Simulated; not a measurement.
Molecular dynamics on a 2×2×1 supercell (16 atoms) of NaTlTe₂ (ordering on zincblende), relaxed with r2SCAN. Forces come from PBEsol: a Langevin thermostat at fixed volume, 1000 K, steps of 3 fs. Computed, non-magnetic; the trajectory is short and the cell small, so nothing here is a converged average. The structure comes from a prototype and may be hypothetical.

```yaml
crystal:
  lattice:
    - [9.269185891, 0.0, 0.0]
    - [0.0, 9.269185891, 0.0]
    - [0.0, 0.0, 7.4229362851]
  atoms:
    - { symbol: Na, position: [0.0, 0.0, 0.0] }
    - { symbol: Te, position: [0.0, 0.25, 0.2685705909] }
    - { symbol: Tl, position: [0.25, 0.25, 0.5] }
    - { symbol: Te, position: [0.25, 0.0, 0.7314294091] }
    - { symbol: Na, position: [0.0, 0.5, 0.0] }
    - { symbol: Te, position: [0.0, 0.75, 0.2685705909] }
    - { symbol: Tl, position: [0.25, 0.75, 0.5] }
    - { symbol: Te, position: [0.25, 0.5, 0.7314294091] }
    - { symbol: Na, position: [0.5, 0.0, 0.0] }
    - { symbol: Te, position: [0.5, 0.25, 0.2685705909] }
    - { symbol: Tl, position: [0.75, 0.25, 0.5] }
    - { symbol: Te, position: [0.75, 0.0, 0.7314294091] }
    - { symbol: Na, position: [0.5, 0.5, 0.0] }
    - { symbol: Te, position: [0.5, 0.75, 0.2685705909] }
    - { symbol: Tl, position: [0.75, 0.75, 0.5] }
    - { symbol: Te, position: [0.75, 0.5, 0.7314294091] }
kpoints:
  mp_grid: { grid: [2, 2, 2] }
hamiltonian:
  xc: pbesol
scf:
  occupations: { method: fermi_dirac, width: 0.086 }
md:
  ensemble: nvt_langevin
  temperature: 1000
  timestep: 3.0
  n_steps: 40
  initial_velocities: maxwell_boltzmann
  seed: 7923
```

Command: `dft run input.yaml --threads 4 --pin off --max-ram 3686MiB --backend cpu --events-out ev --progress --plain --runs-dir out`. It ended after 7.6 min on 4 threads of AMD EPYC (Zen 3) (shared host), load about 0.9 per core; peak host memory 2.4 GiB.

```csv
step,t (fs),T (K),free energy F from step 0 (meV/atom),kinetic energy (meV/atom),largest force (eV/Å)
0,0,938,0.0,121.2,0.07
1,3,1009,0.4,130.4,0.14
2,6,1072,1.9,138.6,0.23
3,9,1121,4.6,144.9,0.36
4,12,1138,8.5,147.1,0.53
5,15,1039,13.5,134.2,0.69
6,18,993,19.2,128.4,0.86
7,21,850,25.8,109.8,1.05
8,24,862,32.7,111.4,1.24
9,27,939,39.7,121.4,1.38
10,30,885,45.9,114.4,1.45
11,33,966,51.2,124.8,1.43
12,36,830,55.5,107.3,1.36
13,39,790,58.9,102.2,1.38
14,42,863,61.7,111.6,1.48
15,45,872,63.8,112.7,1.55
16,48,847,65.2,109.4,1.59
17,51,838,66.0,108.4,1.60
18,54,886,66.6,114.5,1.60
19,57,905,66.9,117.0,1.58
20,60,987,67.0,127.6,1.53
21,63,810,67.2,104.7,1.49
22,66,790,67.3,102.1,1.44
23,69,887,67.5,114.6,1.37
24,72,886,68.1,114.5,1.30
25,75,793,68.8,102.5,1.25
```

The temperature starts at 938 K, is lowest at step 22 (790 K, 66 fs) and ends at 793 K. The thermostat hasn't had time to restore it. By the last step the atoms have moved 0.37 Å in the root mean square, the drift of the whole cell taken out, 1.01 Å at most. The job's limit cut the run after 25 of 40 steps.

Positions (Å) and forces (eV/Å) at step 25:
```
Na  -0.109  -0.913  -0.633    -0.222   0.158   0.227
Te  -0.057   2.069   2.135     0.679  -0.112  -0.495
Tl   2.488   2.299   3.719    -0.652  -0.444  -0.516
Te   2.310  -0.076   5.329     0.170   0.340   0.430
Na   0.033   4.468   0.011     0.225  -0.123   0.384
Te   0.044   6.979   2.214     0.164  -0.122  -1.237
Tl   2.360   6.917   3.763     0.628  -0.014  -0.603
Te   2.273   4.580   5.221     0.023   0.142   1.220
Na   4.405  -0.089   0.105     0.178   0.019   0.118
Te   4.596   2.457   1.938     0.336   0.004  -0.391
Tl   6.933   2.448   3.620    -0.271  -0.267   0.374
Te   6.658  -0.112   5.253    -0.115   0.754   0.540
Na   4.821   5.155  -0.425    -0.532  -0.446  -0.230
Te   4.678   6.628   1.925    -0.270   0.544   0.629
Tl   6.961   7.023   3.604    -0.481  -0.742   0.244
Te   7.111   4.571   5.510     0.140   0.310  -0.694
```
